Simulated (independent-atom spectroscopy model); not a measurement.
## X-ray reflectivity of SiC / SiO₂

Calculated: specular X-ray reflectivity by Parratt recursion with Névot-Croce roughness and Henke factors; no beam divergence or background; θ is the grazing angle of incidence, not 2θ. Photon energy 8047.8 eV; layers from the top.

```tsv
layer	density (g/cm³)	thickness (nm)	roughness of its top (nm)
SiC	3.21	7.71	0.58
SiO₂	2.2	substrate	0.97
```

```csv
θ (°),log₁₀ R
0.1,-0.01
0.15,-0.01
0.2,-0.02
0.25,-0.49
0.3,-0.85
0.35,-1.17
0.4,-1.50
0.45,-1.84
0.5,-2.21
0.55,-2.59
0.6,-2.91
0.65,-3.08
0.7,-3.13
0.75,-3.14
0.8,-3.18
0.85,-3.26
0.9,-3.38
0.95,-3.54
1,-3.72
1.05,-3.92
1.1,-4.11
1.15,-4.27
1.2,-4.37
1.25,-4.43
1.3,-4.47
1.35,-4.53
1.4,-4.61
1.45,-4.70
1.5,-4.82
1.55,-4.95
1.6,-5.09
1.65,-5.22
1.7,-5.34
1.75,-5.44
1.8,-5.53
1.85,-5.61
1.9,-5.69
1.95,-5.78
2,-5.88
2.05,-5.99
```

The reflectivity stays below one half from 0.25° on. Away from its ends the grid shows no minima deeper than 0.02 in log₁₀ R, and log₁₀ R is -6.0 at 2.05°.
